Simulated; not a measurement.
Interlayer sliding in a free bilayer taken from bulk BN (h-BN type, space group P6_3/mmc): the upper half of the atoms below is shifted in the plane.

```
CELL_PARAMETERS angstrom
      2.50643     0.00000     0.00000
      1.25322     2.17063     0.00000
      0.00000     0.00000    18.30692
ATOMIC_POSITIONS crystal
  B  0.66667 0.66667 0.40817
  N  0.33333 0.33333 0.40808
  B  0.33333 0.33333 0.59183
  N  0.66667 0.66667 0.59192
```

In-plane vectors a = (2.506, 0.000) Å, b = (1.253, 2.171) Å, area 5.44 Å². The shift is x·a + y·b, and the map repeats with period 1 in x and y. Atoms relax along the normal only. γ = [E(shift) − E(0)] / area.

All values below come from PBE-D3(BJ) (plane waves to 420 eV, PAW, scalar-relativistic). k mesh 15×15×1 (Γ-centred), Fermi-Dirac smearing 0.05 eV. Energies are extrapolated to zero smearing. BN was relaxed with its symmetry unable to fall. The zero of γ is zero shift.

Problem. What γ (meV/Å²) does the calculation give at all points of the grid x = 0.000, 0.167, 0.333, 0.500, 0.667, 0.833 by y = 0.000, 0.167, 0.333, 0.500, 0.667, 0.833?

Solution. γ (meV/Å²), with x across and y down:

| y \ x | 0.000 | 0.167 | 0.333 | 0.500 | 0.667 | 0.833 |
|---|---|---|---|---|---|---|
| 0.000 | 0.00 | 0.56 | 1.54 | 1.97 | 1.54 | 0.56 |
| 0.167 | 0.56 | 0.74 | 0.91 | 0.91 | 0.74 | 0.56 |
| 0.333 | 1.54 | 0.91 | 0.55 | 0.91 | 1.54 | 1.82 |
| 0.500 | 1.97 | 0.91 | 0.91 | 1.97 | 2.83 | 2.83 |
| 0.667 | 1.54 | 0.74 | 1.54 | 2.83 | 3.32 | 2.83 |
| 0.833 | 0.56 | 0.56 | 1.82 | 2.83 | 2.83 | 1.82 |

(The slope of γ gives the shear force per area between the displaced halves; near zero shift its curvature is an elastic stiffness.)
